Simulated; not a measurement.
## How far is this BeF2 from the hull?

Theory: DFT PBE, scalar-relativistic, plane waves, PAW. Settings: cutoff 420 eV, Γ-centred meshes spaced at most about 0.3 Å⁻¹ (2π included), Gaussian smearing. No spin polarisation.

The zero of energy is the elements' standard structures at the same level (F₂ as a molecule); no fitted shifts are applied.

Temperature and zero-point effects are left out.

The competitors are the elements and 1 reference phase of this chemical system (from databases or known types: BeF2), relaxed at the same level; other known phases may be missing.

The candidate was reached from: 4-connected net, bridging atoms on its edges, bridges bent, changed on relaxing.

```cif
data_structure
_symmetry_space_group_name_H-M 'Im-3m'
_symmetry_Int_Tables_number 229
_cell_length_a 6.5123
_cell_length_b 6.5123
_cell_length_c 6.5123
_cell_angle_alpha 90.000
_cell_angle_beta 90.000
_cell_angle_gamma 90.000
_cell_volume 276.19
loop_
_atom_site_label
_atom_site_type_symbol
_atom_site_symmetry_multiplicity
_atom_site_Wyckoff_symbol
_atom_site_fract_x
_atom_site_fract_y
_atom_site_fract_z
_atom_site_occupancy
Be1 Be 6 b 0.00000 0.00000 0.50000 1
F1 F 12 d 0.50000 0.25000 0.00000 1
```

Question: Is it stable, and against what?

Answer: Not the lowest form: another structure of the same formula lies lower. Its formation energy is -2.754 eV/atom. The lowest competing phase at this composition is this:

```json
{"phase": "BeF2", "space group": "P3_121 (No. 152)", "source": "Materials Project", "share of atoms": "1.0000", "ΔE_f (eV/atom)": "-3.252"}
```

The candidate lies 0.50 eV/atom above this phase. The candidate matches no cell in the subsets of the Crystallography Open Database and the Materials Project at hand. The margin is far too high for a likely synthesis.
